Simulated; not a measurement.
Ti$_{2}$CF$_{2}$:
```
CELL_PARAMETERS angstrom
      3.05501     0.00000     0.00000
     -1.52751     2.64572     0.00000
      0.00000     0.00000    36.00000
ATOMIC_POSITIONS crystal
  F  0.33333 0.66667 0.43364
  Ti 0.66667 0.33333 0.46843
  C  0.00000 0.00000 0.50000
  Ti 0.33333 0.66667 0.53157
  F  0.66667 0.33333 0.56636
```
The layer is periodic in x and y and isolated along z.

Relaxed with PBE.

Q: All from PBE in a plane-wave PAW code, unless another level is named. Give the dynamical stability at Γ.

A: no clearly imaginary mode.

Q: Predict the highest zone-centre frequency.

A: 675 cm⁻¹.

Space group P-3m1 (M2XT2 MXene (fcc sites)-type). The layer was typed in or built on a layer type; whether it exists free-standing was not checked. The PBE relaxation kept the symmetry of its start. The run is not spin-polarised. Without spin polarisation and U, an open-shell compound can come out a false metal. As this level gives no gap, phonon frequencies hold no LO–TO term and depend on the k-mesh and smearing (Fermi–Dirac, 0.1 eV here).

Potentials: the later of the program's two PAW sets.
